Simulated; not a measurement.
Data:

RuSe2:
```
CELL_PARAMETERS angstrom
      5.97084     0.00000     0.00000
      0.00000     5.97084     0.00000
      0.00000     0.00000     5.97084
ATOMIC_POSITIONS crystal
  Ru 0.00000 0.50000 0.50000
  Ru 0.50000 0.50000 0.00000
  Ru 0.50000 0.00000 0.50000
  Ru 0.00000 0.00000 0.00000
  Se 0.38029 0.11971 0.88029
  Se 0.61971 0.88029 0.11971
  Se 0.11971 0.88029 0.38029
  Se 0.88029 0.11971 0.61971
  Se 0.88029 0.38029 0.11971
  Se 0.11971 0.61971 0.88029
  Se 0.61971 0.61971 0.61971
  Se 0.38029 0.38029 0.38029
```

This is the r²SCAN-relaxed structure.

**Question.** All from plane-wave PAW r²SCAN, unless another level is named. Predict the smallest direct gap on the standard path.

**Answer.** 0.81 eV.

**Question.** Predict the band gap.

**Answer.** 0.50 eV (indirect).

**Question.** And the formation energy from the elements (no fitted shifts)?

**Answer.** -526 meV/atom.

**Question.** Predict the conduction-band minimum.

**Answer.** at Γ.

Space group Pa-3. The workflow started from a Materials Project entry (that database holds measured and hypothetical structures alike); the Crystallography Open Database files this formula in space group No. 205, but the cells were not matched. Whether it is the stable phase at ambient conditions was not checked. The cell was relaxed with r²SCAN under the symmetry of its start; its stability against distortions is not shown here. No spin polarisation was allowed. The references are the lowest solids computed at this level, not always the standard phases. Scalar-relativistic: spin–orbit coupling is off unless named, which matters more the heavier the elements.

Potentials: the later of the program's two PAW sets.
